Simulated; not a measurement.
PmAs3:
```yaml
crystal:
  lattice:
    - [4.38422, 0.00000, 0.00000]
    - [0.00000, 4.38422, 0.00000]
    - [0.00000, 0.00000, 4.38422]
  atoms:
    - { symbol: Pm, position: [0.00000, 0.00000, 0.00000] }
    - { symbol: As, position: [0.00000, 0.50000, 0.50000] }
    - { symbol: As, position: [0.50000, 0.00000, 0.50000] }
    - { symbol: As, position: [0.50000, 0.50000, 0.00000] }
```

Relaxed with r²SCAN. The run started spin-polarised and ended ferromagnetic. Special points in fractions of this cell's reciprocal vectors: Γ (0.000, 0.000, 0.000); X (0.000, 0.500, 0.000); M (0.500, 0.500, 0.000); R (0.500, 0.500, 0.500).

Question: List the band energies nearest the Fermi level at these points for plane-wave PAW r²SCAN.

Answer: In eV from the Fermi level; about four levels below and three above (degenerate sets whole), none deeper than 8.9 eV; points with the same levels are listed once.

```csv
k,below,above
Γ ↑,-2.21 -2.21 -2.21 -0.53 -0.53 -0.53,1.38 1.38 1.38
X ↑,-1.66 -1.61 -1.11 -0.55,0.58 0.61 0.83
M ↑,-2.23 -1.26 -1.22 -0.89,0.52 0.65 0.85
R ↑,-2.28 -2.26 -2.26 -2.26,0.36 0.36 0.36
Γ ↓,-4.20 -4.20 -4.20 -0.40 -0.40 -0.40,2.17 2.17 2.45 2.45 2.45
X ↓,-1.56 -1.53 -1.51 -0.66,1.68 1.68 2.15
M ↓,-2.70 -2.70 -1.64 -1.06 -1.04,2.12 2.12 2.17
R ↓,-6.40 -4.19 -4.19 -4.19,1.71 1.71 1.71
```

Space group Pm-3m (Cu3Au type). The first step of the workflow began from a Materials Project structure, measured or hypothetical; the Crystallography Open Database copy checked does not list it. Whether it is the stable phase at ambient conditions was not checked. The cell was relaxed with r²SCAN under the symmetry of its start; its stability against distortions is not shown here. Spin order of the final state: ferromagnetic, the only order run, not a proven ground state. The cell computed holds one magnetic atom, so no antiferromagnetic order was within reach. Caveat: open 4f shells can settle in a state that is not the lowest. The electronic state reached has lower symmetry than the atomic arrangement, so levels that Pm-3m would keep in degenerate pairs at X and M are split, most visibly for spin up. Other orbital occupations within this spin state were not surveyed. No Hubbard U is applied. Spin–orbit coupling is left out wherever it is not named.

Potentials: the later of the program's two PAW sets.
